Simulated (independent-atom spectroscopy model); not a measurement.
Model calculation of the specular X-ray reflectivity by Parratt recursion with Névot-Croce roughness and Henke factors; no beam divergence or background; θ is the grazing angle of incidence, not 2θ. Photon energy 10000 eV (λ = 1.2398 Å).

Question: A film of Fe lies on Si (density 2.33 g/cm³, roughness 0.64 nm). What thickness, density and surface roughness give this curve?

| θ (°) | log₁₀ R |
| --- | --- |
| 0.07 | -0.02 |
| 0.09 | -0.02 |
| 0.11 | -0.03 |
| 0.13 | -0.04 |
| 0.15 | -0.04 |
| 0.17 | -0.05 |
| 0.19 | -0.06 |
| 0.21 | -0.07 |
| 0.23 | -0.08 |
| 0.25 | -0.10 |
| 0.27 | -0.13 |
| 0.29 | -0.19 |
| 0.31 | -0.35 |
| 0.33 | -0.69 |
| 0.35 | -0.79 |
| 0.37 | -1.28 |
| 0.39 | -1.18 |
| 0.41 | -1.20 |
| 0.43 | -1.68 |
| 0.45 | -1.79 |
| 0.47 | -1.52 |
| 0.49 | -1.66 |
| 0.51 | -2.18 |
| 0.53 | -2.21 |
| 0.55 | -1.89 |
| 0.57 | -1.94 |
| 0.59 | -2.37 |
| 0.61 | -2.73 |
| 0.63 | -2.30 |
| 0.65 | -2.19 |
| 0.67 | -2.42 |
| 0.69 | -2.98 |
| 0.71 | -2.85 |
| 0.73 | -2.51 |
| 0.75 | -2.52 |
| 0.77 | -2.85 |
| 0.79 | -3.36 |
| 0.81 | -3.01 |
| 0.83 | -2.76 |
| 0.85 | -2.83 |
| 0.87 | -3.22 |
| 0.89 | -3.61 |
| 0.91 | -3.20 |
| 0.93 | -3.01 |
| 0.95 | -3.11 |
| 0.97 | -3.52 |
| 0.99 | -3.82 |
| 1.01 | -3.42 |
| 1.03 | -3.25 |
| 1.05 | -3.37 |

Answer: The curve was made with thickness 34.2 nm, density 7.58 g/cm³ and roughness 0.45 nm. In a fit the fringe spacing fixes the thickness, the fringe contrast, and the critical angle where the film's is the higher one, the density, and the decay at high angle the roughness. Three successive clear minima on this grid, from 0.79° to 0.99°, give λ/(2Δsin θ) ≈ 36 nm without a refraction correction.
